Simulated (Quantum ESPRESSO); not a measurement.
Field gradients of H₈IBrN₂ from a PBE PAW density (pw.x of a modified build of Quantum ESPRESSO, JTH datasets) with the all-electron reconstruction of Petrilli and co-workers. The input of pw.x:

```
&CONTROL
  calculation = 'scf'
  prefix = 'x'
  pseudo_dir = './pseudo'
  outdir = './out'
  tprnfor = .true.
/
&SYSTEM
  ibrav = 0
  nat = 12
  ntyp = 4
  ecutwfc = 60
  ecutrho = 240
  occupations = 'fixed'
  nbnd = 20
/
&ELECTRONS
  conv_thr = 1e-11
/
ATOMIC_SPECIES
H 1.008 H.GGA_PBE-JTH.UPF
Br 79.904 Br.GGA_PBE-JTH.UPF
I 126.904 I.GGA_PBE-JTH.UPF
N 14.007 N.GGA_PBE-JTH.UPF
CELL_PARAMETERS angstrom
    6.108143839000     0.000000000000     0.000000000000
    0.000000000000     6.108143839000     0.000000000000
    0.000000000000     0.000000000000     4.973205705000
ATOMIC_POSITIONS crystal
H      0.358473623300     0.500000000000     0.127045738800
H      0.000000000000     0.858473623300     0.127045738800
H      0.641526376700     0.500000000000     0.127045738800
H      0.000000000000     0.141526376700     0.127045738800
H      0.860545855800     0.000000000000     0.887650170000
H      0.500000000000     0.639454144200     0.887650170000
H      0.139454144200     0.000000000000     0.887650170000
H      0.500000000000     0.360545855800     0.887650170000
Br     0.000000000000     0.500000000000     0.308917666200
I      0.500000000000     0.000000000000     0.614618487700
N      0.500000000000     0.500000000000     0.008840105600
N      0.000000000000     0.000000000000     0.008840105600
K_POINTS automatic
4 4 5 0 0 0
```
The cell was made here from a computed Materials Project entry: one of 2 I replaced by Br, cell and atoms relaxed (PBE without dispersion, pw.x of Quantum ESPRESSO, symmetry kept). The parent is H4IN in P4/nmm; whether this form has been observed was not checked. The swapped cell is a model, not a known phase. Stability against distortions was not tested.

Vzz is the sum of three terms, each taken along its main axis: the smooth valence density, the ions (nucleus and frozen core) with the augmentation charges of all other spheres, and the all-electron minus smooth density in the atom's own sphere. The split hangs on the datasets.  Cores are frozen. Against all-electron runs on small test molecules, this scheme's |Vzz| missed by −3 to +1 % on H, −5 % on Br. I had no test against all-electron runs. Spin–orbit coupling is left out, a limit on I.

```csv
site,smooth valence density,ions and other spheres,own sphere,Vzz (a.u.)
"H1 (atoms 1, 2, 3, 4)",-1.183,1.451,___,___
"H2 (atoms 5, 6, 7, 8)",-1.150,1.426,___,___
Br (atom 9),0.025,-0.041,___,___
I (atom 10),-0.004,0.002,___,___
```

What belongs in the gaps?


- H1 (atoms 1, 2, 3, 4), own sphere: -0.004
- H1 (atoms 1, 2, 3, 4), Vzz (a.u.): 0.264
- H2 (atoms 5, 6, 7, 8), own sphere: -0.004
- H2 (atoms 5, 6, 7, 8), Vzz (a.u.): 0.273
- Br (atom 9), own sphere: -0.651
- Br (atom 9), Vzz (a.u.): -0.667
- I (atom 10), own sphere: -0.159
- I (atom 10), Vzz (a.u.): -0.161
